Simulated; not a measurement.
Monolayer VAs4Si2 (MA2Z4 (prismatic core, outer Z over the empty site)-type, P-6m2 in the vacuum cell, 7 atoms) under equal strain ε along x and y, atoms relaxed, PBE in a plane-wave PAW code. Strained cells keep size and symmetry, so buckling is not allowed; words on stability below refer to the unstrained layer.

```json
[
 {"ε (%)": "-4", "tension xx (N/m)": "-9.87"},
 {"ε (%)": "-2", "tension xx (N/m)": "-4.65"},
 {"ε (%)": "0", "tension xx (N/m)": "0.00"},
 {"ε (%)": "2", "tension xx (N/m)": "?"},
 {"ε (%)": "4", "tension xx (N/m)": "7.44"}
]
```

**Question.** Fit the shown tensions and predict the withheld one.

**Answer.** A parabola gives σ = -0.01 + 216.4ε + (-755)ε² N/m, whose slope estimates C11 + C12. At ε = 0.02 that is 4.02 N/m. The run itself gave 4.02 N/m.

The layer was typed in or built on a layer type; whether it exists free-standing was not checked. The PBE relaxation kept the symmetry of its start; whether a distortion lowers the energy is not shown. Magnetic state: ferromagnetic, chosen from 2 collinear starts compared on coarse meshes (ties went to the first, and starts can fall back to one state), not a proven ground state.

Potentials: the later of the program's two PAW sets.
